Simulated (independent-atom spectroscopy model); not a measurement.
**X-ray reflectivity of Sc / Bi₂Se₃ / HfN / GaAs**

Model calculation of the specular X-ray reflectivity by Parratt recursion with Névot-Croce roughness and Henke factors; no beam divergence or background; θ is the grazing angle of incidence, not 2θ. Photon energy 10000 eV; layers from the top.

```
 layer  density (g/cm³)  thickness (nm)  roughness of its top (nm)
    Sc             2.89            9.69                       0.94
Bi₂Se₃             6.65             7.1                        0.3
   HfN            13.22            1.93                       0.55
  GaAs             5.32       substrate                       0.43
```

```tsv
θ (°)	log₁₀ R
0.09	-0.02
0.13	-0.04
0.17	-0.06
0.21	-0.11
0.25	-0.35
0.29	-0.85
0.33	-0.92
0.37	-1.18
0.41	-1.97
0.45	-2.65
0.49	-1.93
0.53	-1.88
0.57	-2.06
0.61	-2.17
0.65	-2.13
0.69	-2.17
0.73	-2.39
0.77	-2.81
0.81	-3.16
0.85	-3.04
0.89	-2.96
0.93	-3.01
0.97	-3.06
1.01	-3.05
1.05	-3.06
1.09	-3.18
1.13	-3.42
1.17	-3.77
1.21	-4.10
1.25	-4.23
1.29	-4.24
1.33	-4.19
1.37	-4.11
1.41	-4.07
1.45	-4.12
1.49	-4.27
1.53	-4.54
1.57	-4.96
1.61	-5.68
1.65	-6.93
1.69	-5.67
1.73	-5.26
1.77	-5.10
1.81	-5.09
1.85	-5.21
1.89	-5.46
1.93	-5.91
1.97	-6.83
2.01	-6.53
2.05	-5.91
2.09	-5.62
2.13	-5.50
2.17	-5.49
2.21	-5.57
2.25	-5.76
2.29	-6.08
2.33	-6.68
2.37	-8.83
2.41	-6.82
2.45	-6.31
```

The reflectivity stays below one half from 0.25° on. Away from its ends the grid shows 7 minima deeper than 0.02 in log₁₀ R, and log₁₀ R is -6.3 at 2.45°.
